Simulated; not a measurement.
# NbTlO₂: competing structures

Computed with DFT PBE, scalar-relativistic, plane waves, PAW. All cells share a 420 eV cutoff and Γ-centred k meshes spaced at most about 0.3 Å⁻¹ (about 0.25 or finer for metals, 2π included). No spin polarisation.

Energies over the elements count from the elements' standard structures at the same level (O₂ as a molecule), with no fitted energy shifts.

Temperature and zero-point effects are left out. Larger cells and other orderings weren't all tried, so the list isn't exhaustive. The k mesh leaves some 4 meV/atom of noise in the energy of each metallic cell. Weakly bound directions are ill-defined at this level, which has no dispersion term (P-3m1), and this can change margins and order among such cells. These runs have no spin–orbit coupling, which can matter for Tl. A magnetic state wasn't ruled out in cells without spin, among them P-3m1, P-4m2, P4/mmm at 19.7 Å³/atom, P4/mmm at 14.8 Å³/atom.

Invented guesses were relaxed alike, and ends that match in structure were merged. ΔE counts from the first row. Coordination counts O atoms around Nb and Tl (those within 1.25 times the shortest such distance or 1.15 times the sum of covalent radii, 1.27 where that leaves under three; the shortest distance is added where it exceeds 1.18 times the sum of covalent radii). The ends were matched against large subsets of the Crystallography Open Database and the Materials Project, so a missing match doesn't prove that a structure is unreported.

```tsv
#	reached from	type and space group	atoms	Å³/atom	coordination	ΔE (meV/atom)	gap on mesh (eV)	in databases
1	LiVS2 type (P-3m1)	P-3m1 (No. 164)	4	16.4	Nb 6, Tl 6 from 3.3 Å	0	0.00	no match
2	a relaxed cell, shaken at random and relaxed again	P-4m2 (No. 115)	4	20.3	Nb 4, Tl 4 from 3.0 Å	8	0.00	no match
3	TbNiC2 type (Amm2), changed on relaxing	P4/mmm (No. 123)	4	19.7	Nb 4, Tl 8 from 3.2 Å	147	0.00	no match
4	random cell	P4/mmm (No. 123)	4	14.8	Nb 8, Tl 2 from 2.7 Å	218	0.00	no match
```

The lowest: Space group P-3m1 (No. 164), trigonal, a = 3.105 Å, c = 7.873 Å. Nb is surrounded by 6 O at 2.12 Å; Tl has 6 Tl at 3.10 Å and 6 O at 3.33 Å; O has 3 Nb at 2.12 Å, 3 O at 2.89 Å, 6 O at 3.10 Å and 3 Tl at 3.33 Å. Its energy over the elements is −1.61 eV/atom. It lies below the elements, which doesn't yet make it stable against other compounds or structures. An observed structure of this formula, if there is one, may be missing.

```cif
data_structure
_symmetry_space_group_name_H-M 'P-3m1'
_symmetry_Int_Tables_number 164
_cell_length_a 3.1049
_cell_length_b 3.1049
_cell_length_c 7.8726
_cell_angle_alpha 90.000
_cell_angle_beta 90.000
_cell_angle_gamma 120.000
_cell_volume 65.73
loop_
_atom_site_label
_atom_site_type_symbol
_atom_site_symmetry_multiplicity
_atom_site_Wyckoff_symbol
_atom_site_fract_x
_atom_site_fract_y
_atom_site_fract_z
_atom_site_occupancy
Nb1 Nb 1 a 0.00000 0.00000 0.00000 1
Tl1 Tl 1 b 0.00000 0.00000 0.50000 1
O1 O 2 d 0.33333 0.66667 0.85575 1
```

The second: Space group P-4m2 (No. 115), tetragonal, a = 3.715 Å, c = 5.883 Å. Nb is surrounded by 4 O at 1.93 Å; Tl has 4 O at 3.05 Å (long against the sum of covalent radii); O is surrounded by 2 Nb at 1.93 Å, 4 O at 2.83 Å and 2 Tl at 3.05 Å. Counting O atoms around Nb and Tl, the first has Nb 6, Tl 6 from 3.3 Å and the second has Nb 4, Tl 4 from 3.0 Å. Shaken at random and relaxed again, row 3 falls into row 2, 139 meV/atom lower, so it is a saddle point or a shallow minimum. Cells without such a test can be saddle points. Some structure types and database cells were kept out of the candidates from the start, so a known form may be missing.
